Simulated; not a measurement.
In PBEsol in a plane-wave PAW code, Br in the molecular I2 type structure (Cmce) relaxes to a = 7.198 Å, b = 4.020 Å, c = 8.532 Å.

The Kohn–Sham gap is 1.19 eV (indirect).

Symmetry was held in the PBEsol relaxation. The substance is a gas or liquid at ambient conditions; this is its low-temperature solid. A crystal of weakly bound units computed without a dispersion correction: the cell and the soft elastic constants depend strongly on that. Spin–orbit coupling is left out wherever it is not named.

Potentials: the earlier of the program's two PAW sets. The files were generated under PBE; for other functionals the program regenerates the frozen cores, and for LDA and PBEsol the local potential too.
